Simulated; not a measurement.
KNbO$_{3}$ (space group R3m)

```xyz
5
Lattice="2.8401 1.6397 2.3282 -2.8401 1.6397 2.3282 0.0000 -3.2794 2.3282" Properties=species:S:1:pos:R:3 pbc="T T T"
K      0.0000     0.0000     6.8878
Nb     0.0000     0.0000     3.4816
O      1.4106     0.8144     4.4441
O     -1.4106     0.8144     4.4441
O      0.0000    -1.6288     4.4441
```

The slice is a (-1 0 1 2) plane (indices of the conventional cell) through the point (0.471, 0.967, 0.471) (fractional), spanned by u = [100] and v = [0 1 -1] in vectors of this cell: u (4.02 Å) and v (5.68 Å, at 90° to u). It covers one period; positions are fractions (u, v).

Computed with r2SCAN (plane waves to 500 eV, PAW, scalar-relativistic). k mesh 8×8×8. These are valence fields of a PAW run, semicore shells included where kept as valence: close to a nucleus they are smooth pseudo fields. KNbO3 is run without spin polarisation. KNbO3 was relaxed with its symmetry unable to fall. This structure of KNbO3 comes from the Materials Project. R3m is the symmetry of its low-temperature rhombohedral phase; at ambient conditions KNbO3 is orthorhombic (space group No. 38).

### Question
Sketch the density of the lowest conduction band (whole band as if filled, smooth part) on this plane as a map.

### Answer
```
|..--::                  --++|
|....                      ..|
|....::..                ....|
|--====--..            ..::::|
|==****==::          ....--==|
|--====--..            ..::::|
|........                  ..|
|....                      ..|
|..--::                  --++|
|..++==..              ..##@@|
|++++--..              ..++@@|
|----::..              ..::--|
|......                  ....|
|........              ......|
|::......              ....::|
|........              ......|
|......                  ....|
|----::..              ..::==|
|++**==..              ..**@@|
|..====..              ..##@@|
```
Scale: ten equal steps from 0.001 (start of ' ') to 0.087 (end of '@'), in the order ' .:-=+*#%@'. Values: density of the lowest conduction band (whole band as if filled, smooth part) in e/Å³. The map has 14 points along u (two characters each, u = 0 at the left) and 20 along v (v = 0 in the bottom row).
